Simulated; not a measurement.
LaCuSeO:
```
CELL_PARAMETERS angstrom
      4.01623     0.00000     0.00000
      0.00000     4.01623     0.00000
      0.00000     0.00000     8.63753
ATOMIC_POSITIONS crystal
  La 0.00000 0.50000 0.85727
  La 0.50000 0.00000 0.14273
  Cu 0.50000 0.50000 0.50000
  Cu 0.00000 0.00000 0.50000
  Se 0.00000 0.50000 0.33142
  Se 0.50000 0.00000 0.66858
  O  0.50000 0.50000 0.00000
  O  0.00000 0.00000 0.00000
```

Relaxed with PBEsol. Independent-particle spectrum: no excitons, no local fields, no scissors shift; 0.1 eV broadening; ε₁ of the summed bands alone.

### Question
Tabulate the dielectric function from plane-wave PAW PBEsol.

### Answer


```tsv
E (eV)	ε₁ xx	ε₂ xx	ε₁ zz	ε₂ zz
0.0	9.10	0.00	8.09	0.00
0.5	9.25	0.00	8.18	0.00
1.0	9.78	0.00	8.49	0.00
1.5	11.46	0.31	9.14	0.01
2.0	12.68	2.50	10.46	0.17
2.5	12.14	5.22	13.89	1.54
3.0	12.73	8.47	13.02	9.81
3.5	5.43	8.98	4.76	9.60
4.0	2.68	6.86	4.83	5.48
4.5	6.14	4.44	5.91	4.30
5.0	5.98	5.56	10.12	6.22
5.5	7.96	9.19	8.05	16.00
6.0	6.18	9.81	-0.21	10.34
6.5	0.14	11.87	-0.67	8.23
7.0	-1.21	6.86	-0.35	7.21
7.5	-1.09	5.65	0.00	5.18
8.0	0.34	6.15	0.09	6.78
8.5	-0.66	5.80	-0.71	4.07
9.0	-1.34	6.20	-0.41	4.60
9.5	-1.84	5.18	-1.46	4.98
10.0	-2.58	4.10	-1.82	3.02
10.5	-2.85	2.93	-1.32	2.96
11.0	-2.30	2.05	-1.66	2.31
11.5	-1.84	1.76	-1.49	2.12
12.0	-1.41	1.16	-1.14	1.43
```

### Question
From ε at 2.9 eV (xx: 12.56 + 7.03i), find n, k, the normal reflectivity and the absorption coefficient.

### Answer
n = 3.67, k = 0.956, R = 35 %, α = 2kE/ħc = 280000 cm⁻¹.

With all bands, ε∞ without local fields is 9.30 (xx = yy), 8.29 (zz). DFPT, with local fields, gives 8.81 (xx = yy), 7.36 (zz).

Space group P4/nmm. The first step of the workflow began from a Materials Project structure, measured or hypothetical; the Crystallography Open Database files this formula in space group No. 129, but the cells were not matched. Its standing as an ambient phase is unchecked. The PBEsol relaxation kept the symmetry of its start; whether a distortion lowers the energy is not shown. The run is not spin-polarised. No Hubbard U is applied. Scalar-relativistic: spin–orbit coupling is off unless named, which matters more the heavier the elements.

Potentials: the later of the program's two PAW sets.
